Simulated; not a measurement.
An unnamed-code run. Input:

Unnamed-code input:
```yaml
crystal:
  lattice:
    - [3.17, 0.0, 0.0]
    - [0.0, 3.17, 0.0]
    - [0.0, 0.0, 3.17]
  atoms:
    - { symbol: Te, position: [0.0, 0.0, 0.0] }
kpoints:
  mp_grid: { grid: [8, 8, 8] }
basis: { xc_grid: 2 }
hamiltonian:
  xc: pbesol
  pseudopotentials: { paw: { folder: ./paw }, kind: paw }
scf:
  occupations: { method: gaussian, width: 0.05 }
relax:
  f_tol: 0.02
  max_steps: 150
  cell: {}
output: { eigenvalues: true }
```

Output (shortened):

```
Relaxation: its limit of steps is 150 (relax.max_steps)
Pseudopotentials: kind: paw
Pseudopotential: Te, paw, valence charge 16
Functional definition: PBEsol
Crystal: 1 atoms, lattice volume = 31.855 Å³
Basis set: ecut = 420 eV, 619 PW (Γ), exchange–correlation on 48×48×48 points (8 copies of the dense FFT grid, shifted against one another)
Bands: 12, of which v1, the nominal top of the filled ones, is band 8 counted from 1 (7 counted from 0)
Symmetry: 48 space group operations
Space group: Pm-3m (ITA 221), of the structure as read, at distance tolerance 3.2e-5 Å
k-points: 35 of 512
PAW frozen core: Te, regenerated for the run's functional, and the local potential with it
Initial density: superposition of atomic densities (chi_scale 0.1, normalization cell)
Initial wavefunctions: pseudopotential atomic-orbital guess
Eigensolver: davidson
Functional: x = pbesol(κ = 0.804, μ = 0.12345679012345678), c = pbesol(β = 0.046)
SCF iter   1: F=—  HF=-6901.577161 eV  |F-HF|=—  |Δ(HF+E_count)|=         —  Δρ=9.53e-3  dr2=2.21e-2  ethr=3.10e-3  ⟨swp⟩=7.6  Hψ=3196  notcnv=0
all-band conjugate gradients solve this SCF's bands
preconditioner: auto → none
SCF iter   2: F=—  HF=-6901.574988 eV  |F-HF|=—  |Δ(HF+E_count)|=   2.17e-3  Δρ=4.56e-3  dr2=4.88e-3  ethr=1.38e-4  ⟨swp⟩=2.0  Hψ=851  notcnv=0  defer=7
SCF iter   3: F=—  HF=-6901.574963 eV  |F-HF|=—  |Δ(HF+E_count)|=   2.52e-5  Δρ=2.15e-4  dr2=8.40e-6  ethr=3.05e-5  ⟨swp⟩=1.0  Hψ=411  notcnv=0  defer=7
SCF iter   4: F=—  HF=-6901.574976 eV  |F-HF|=—  |Δ(HF+E_count)|=   1.29e-5  Δρ=6.34e-5  dr2=6.70e-7  ethr=5.25e-8  ⟨swp⟩=3.0  Hψ=720  notcnv=0  defer=7
SCF iter   5: F=—  HF=-6901.574976 eV  |F-HF|=—  |Δ(HF+E_count)|=   5.79e-8  Δρ=3.15e-5  dr2=3.40e-7  ethr=6.25e-10  ⟨swp⟩=9.5  Hψ=2348  notcnv=0
SCF iter   6: F=-6901.574975 eV  HF=-6901.574976 eV  |F-HF|=6.74e-8  |Δ(HF+E_count)|=   1.37e-7  Δρ=1.60e-5  dr2=7.89e-8  ethr=6.25e-10  ⟨swp⟩=3.0  Hψ=1646  notcnv=0
SCF 1 converged in 6 iterations: F = -6901.574975 eV  dr2 = 7.89e-8
relax step   1: F+E_penalty+E_count = -6901.57497547 eV  Δ(F+E_penalty+E_count) = +0.000e0 eV  max|allowed force component| = 0.000e0 eV/Å  Δτ_max = 0.0000 Å  P = -0.640 GPa  Ω = 31.855 Å³  (6 SCF iters, dr2 threshold 1.00e-7 eV, accepted)
density extrapolation: transplant  |δρ|_rms = 9.172e-3 e/Å³  SAD shift = 1.691e-2 e/Å³
Crystal: 1 atoms, lattice volume = 31.315 Å³
Initial density: handed on by an earlier stage of this run
Initial wavefunctions: those handed on with the density
iter 1 solved again at ethr=3.20e-7 eV; its pass at ethr=3.10e-3 eV (dr2=5.12e-5 eV) is discarded
SCF iter   1: F=—  HF=-6901.575602 eV  |F-HF|=—  |Δ(HF+E_count)|=         —  Δρ=3.08e-4  dr2=5.08e-5  ethr=3.20e-7  ⟨swp⟩=2.3  Hψ=4301  notcnv=0
preconditioner: auto → LDOS
SCF iter   2: F=—  HF=-6901.575595 eV  |F-HF|=—  |Δ(HF+E_count)|=   6.94e-6  Δρ=1.05e-4  dr2=5.41e-6  ethr=3.18e-7  ⟨swp⟩=1.3  Hψ=454  notcnv=0
SCF iter   3: F=—  HF=-6901.575595 eV  |F-HF|=—  |Δ(HF+E_count)|=   2.51e-7  Δρ=2.40e-5  dr2=1.75e-7  ethr=3.38e-8  ⟨swp⟩=2.1  Hψ=520  notcnv=0
SCF iter   4: F=-6901.575595 eV  HF=-6901.575595 eV  |F-HF|=9.16e-9  |Δ(HF+E_count)|=   9.71e-8  Δρ=7.50e-6  dr2=9.42e-9  ethr=6.25e-10  ⟨swp⟩=7.1  Hψ=2172  notcnv=0
SCF 2 converged in 4 iterations: F = -6901.575595 eV  dr2 = 9.42e-9
relax step   2: F+E_penalty+E_count = -6901.57559492 eV  Δ(F+E_penalty+E_count) = -6.194e-4 eV  max|allowed force component| = 0.000e0 eV/Å  Δτ_max = 0.0000 Å  P = +0.352 GPa  Ω = 31.315 Å³  energy of the carried Pulay correction = +1.092e-4 eV  (4 SCF iters, dr2 threshold 1.00e-7 eV, accepted)
density extrapolation: transplant  |δρ|_rms = 9.302e-3 e/Å³  SAD shift = 5.981e-3 e/Å³
Crystal: 1 atoms, lattice volume = 31.505 Å³
iter 1 solved again at ethr=1.51e-7 eV; its pass at ethr=3.10e-3 eV (dr2=2.41e-5 eV) is discarded
SCF iter   1: F=—  HF=-6901.575759 eV  |F-HF|=—  |Δ(HF+E_count)|=         —  Δρ=1.07e-4  dr2=6.46e-6  ethr=1.51e-7  ⟨swp⟩=3.0  Hψ=4010  notcnv=0
preconditioner: auto → LDOS
SCF iter   2: F=—  HF=-6901.575759 eV  |F-HF|=—  |Δ(HF+E_count)|=   7.02e-7  Δρ=3.72e-5  dr2=6.28e-7  ethr=4.04e-8  ⟨swp⟩=2.2  Hψ=537  notcnv=0
SCF iter   3: F=-6901.575759 eV  HF=-6901.575759 eV  |F-HF|=8.57e-8  |Δ(HF+E_count)|=   6.37e-9  Δρ=1.44e-5  dr2=6.44e-8  ethr=6.25e-10  ⟨swp⟩=7.3  Hψ=2074  notcnv=0
SCF 3 converged in 3 iterations: F = -6901.575759 eV  dr2 = 6.44e-8
relax step   3: F+E_penalty+E_count = -6901.57575939 eV  Δ(F+E_penalty+E_count) = -1.645e-4 eV  max|allowed force component| = 0.000e0 eV/Å  Δτ_max = 0.0000 Å  P = -0.006 GPa  Ω = 31.505 Å³  energy of the carried Pulay correction = +7.056e-5 eV  (3 SCF iters, dr2 threshold 1.00e-7 eV, accepted)
Crystal: 1 atoms, lattice volume = 31.505 Å³
Initial wavefunctions: pseudopotential atomic-orbital guess (no wavefunctions were taken with the density)
iter 1 solved again at ethr=1.22e-7 eV; its pass at ethr=3.10e-3 eV (dr2=1.95e-5 eV) is discarded
SCF iter   1: F=—  HF=-6901.575692 eV  |F-HF|=—  |Δ(HF+E_count)|=         —  Δρ=1.25e-5  dr2=5.36e-8  ethr=1.22e-7  ⟨swp⟩=3.5  Hψ=4456  notcnv=0
preconditioner: auto → LDOS
SCF iter   2: F=—  HF=-6901.575693 eV  |F-HF|=—  |Δ(HF+E_count)|=   1.13e-6  Δρ=6.47e-6  dr2=7.69e-9  ethr=3.35e-10  ⟨swp⟩=2.0  Hψ=713  notcnv=0
SCF iter   3: F=—  HF=-6901.575693 eV  |F-HF|=—  |Δ(HF+E_count)|=   6.50e-9  Δρ=1.40e-6  dr2=1.03e-9  ethr=4.81e-11  ⟨swp⟩=2.0  Hψ=700  notcnv=0
SCF iter   4: F=—  HF=-6901.575693 eV  |F-HF|=—  |Δ(HF+E_count)|=  1.21e-10  Δρ=2.23e-7  dr2=2.86e-11  ethr=6.41e-12  ⟨swp⟩=2.0  Hψ=553  notcnv=0
SCF iter   5: F=-6901.575693 eV  HF=-6901.575693 eV  |F-HF|=3.64e-12  |Δ(HF+E_count)|=  8.19e-12  Δρ=1.11e-8  dr2=6.37e-14  ethr=1.00e-12  ⟨swp⟩=7.6  Hψ=2082  notcnv=0
SCF 4 converged in 5 iterations: F = -6901.575693 eV  dr2 = 6.37e-14
relax step   4: F+E_penalty+E_count = -6901.57569342 eV  Δ(F+E_penalty+E_count) = +6.597e-5 eV  max|allowed force component| = 0.000e0 eV/Å  Δτ_max = 0.0000 Å  P = -0.006 GPa  Ω = 31.505 Å³  stress off target by 5.51e-3 GPa  SCF on the basis re-selected at this cell (its energy is not comparable with the rows above)  (5 SCF iters)
basis re-selected at this cell: Δ(F+E_penalty+E_count) = +6.597e-5 eV, ΔP =  0.000 GPa vs the last step
SCF converged after 5 iterations
Stability not checked (too_few_readings)
Free energy (F): -6901.575693 eV
Harris-Foulkes:  -6901.575693 eV  (|F-HF|=3.64e-12)
Internal energy: -6901.574321 eV  (E = F + TS)
E sigma→0 (E₀):  -6901.575007 eV
Entropy (-TS):   -0.001372 eV (-1.372 meV/atom)
Fermi energy:    9.895306 eV
--- Per-component energies (eV) ---
  E_band       = -250.904829
  E_kinetic    = 172.250357
  E_local      = -1548.456547  (includes V_loc(G=0)·N_el)
  E_nonlocal   = 66.673534
  E_hartree    = 776.267585
  E_xc         = -122.113168
  E_vxc        = -102.551398  (∫ρ·V_xc dr)
  E_paw        = -4590.768844  (= ΣΔE_a)
  E_vpaw       = -391.356040  (= ΣTr[D̂ρ^β])
  E_aug_tail   = 0.000087  (compensation charges beyond the density's cutoff)
  E_ewald      = -1655.802137
  E_core_change = 0.374811  (= ΣΔE_core)
  E_smearing   = -0.001372  (= −TS)
  E_closure    =  0.000000  (closes the sum)
  Σ components = -6901.575693   (vs F -6901.575693, Δ=0.00e0)
  [band-id]    e_kinetic+e_local+e_nonlocal+2·e_hartree+e_vxc+e_vpaw+e_augmentation_tail = -250.904837   (vs E_band -250.904829, Δ=-8.43e-6)
--- Forces (eV/Å), atoms counted from 1 ---
  atom   1  Te     0.00000000     0.00000000     0.00000000
  max |Σ_I F_I| component: 0.0 eV/Å
--- Stress (GPa, compression-positive) ---
       -0.005509       0.000000       0.000000
        0.000000      -0.005509       0.000000
        0.000000       0.000000      -0.005509
  P = ⅓ Tr σ = -0.0055 GPa (-0.055 kbar)
  The stress holds the Pulay correction. Without it, at fixed plane waves, as pw.x and ABINIT print it: P = -0.0382 GPa
  The stress includes an estimate of the error left by incomplete SCF convergence (largest component 0.0000 GPa).
--- Band table (eV; the first three rows and the last of 35) ---
  k-point 0: bands = ["-27.5372", "-27.5372", "-27.4688", "-27.4688", "-27.4688", "-4.0933", "11.0479", "11.0479", "11.0479", "15.9191", "15.9191", "16.2883"]
  k-point 1: bands = ["-27.5369", "-27.5272", "-27.4713", "-27.4713", "-27.4686", "-3.9020", "9.2231", "11.2205", "11.2205", "16.1002", "16.3574", "18.2791"]
  k-point 2: bands = ["-27.5362", "-27.5031", "-27.4775", "-27.4775", "-27.4681", "-3.3645", "6.5456", "11.6831", "11.6831", "16.6255", "16.9738", "21.8207"]
  k-point 34: bands = ["-27.5044", "-27.5044", "-27.5044", "-27.4311", "-27.4311", "1.6143", "6.7339", "6.7339", "6.7339", "14.1451", "14.1451", "14.1451"]
  band table: 12 of 12 bands, residual norms ≤ 1.0e-3 eV
--- Relaxed structure (3 steps of the walk, 3 accepted, 1 SCFs on fresh bases) ---
  F+E_penalty+E_count = -6901.57569342 eV   max|allowed force component| = 0.000e0 eV/Å   (the final SCF, on the basis selected at the relaxed cell)
to start a new deck from the relaxed geometry:
  cell:  # Å, volume = 31.5046 Å³
    - [3.1583350715299954, 0.0, 0.0]
    - [0.0, 3.1583350715299954, 0.0]
    - [0.0, 0.0, 3.1583350715299954]
  atoms:
    - { symbol: Te, position: [0.0, 0.0, 0.0] }
```

Cost: very roughly 8 core-seconds on shared cores.

The start of the workflow was typed in or built on a structure type; neither database checked (COD, Materials Project) lists it. It is not the phase usual at ambient conditions (space group No. 152). The cell was relaxed with PBEsol under the symmetry of its start; its stability against distortions is not shown here. Spin–orbit coupling is left out wherever it is not named.

Potentials: the earlier of the program's two PAW sets. The files were generated under PBE; for other functionals the program regenerates the frozen cores, and for LDA and PBEsol the local potential too.

The unnamed code is a plane-wave DFT program.
